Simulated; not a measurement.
Given:

Relaxed SnSb (rock salt):

```yaml
crystal:
  lattice:
    - [0.00000, 6.03915, 6.03915]
    - [3.01957, 0.00000, 3.01957]
    - [3.01957, 3.01957, 0.00000]
  atoms:
    - { symbol: Sn, position: [0.25000, 0.50000, 0.50000] }
    - { symbol: Sn, position: [0.75000, 0.50000, 0.50000] }
    - { symbol: Sb, position: [0.00000, 0.00000, 0.00000] }
    - { symbol: Sb, position: [0.50000, 0.00000, 0.00000] }
```

A phonon eigenvector at L = (0.5, 0.0, 0.0) is frozen into this cell: atom i moves by Q times the vector below, so Q is the largest atomic displacement, in Å. The cell is held. (q is in reciprocal vectors of the primitive cell; the cell shown is doubled to hold the pattern.)

```tsv
atom	x	y	z
Sn1	0.577	-0.577	-0.577
Sn2	-0.577	0.577	0.577
```

Atoms not listed stay in place.

Calculation: LDA (plane waves to 420 eV, PAW, scalar-relativistic). k mesh 13×13×13 (Γ-centred), Fermi-Dirac smearing 0.05 eV. The energy includes the smearing's −TS. With partly filled bands, energies and forces of such displacements shift with the k mesh and the smearing. SnSb was relaxed with its symmetry unable to fall. Spin-orbit coupling is left out, though Sb is heavy. ΔE is measured from the undisplaced structure.

The scan covers Q from -0.180 to 0.180 Å in 13 points.

Q: Is this a single well or a double well?

A: A single well with its minimum at or next to zero displacement.

Q: Which space group does the distorted structure have?

A: R-3m (No. 166), lowered from Fm-3m.

Q: What is the energy change at Q = 0.180 Å?

A: 243 meV/cell.

Q: What harmonic wavenumber does the curvature at Q = 0 give?

A: 132 cm⁻¹.

(A displaced cell: forces are minus the slopes of the energy, force constants its curvatures, and phonons follow from these.)
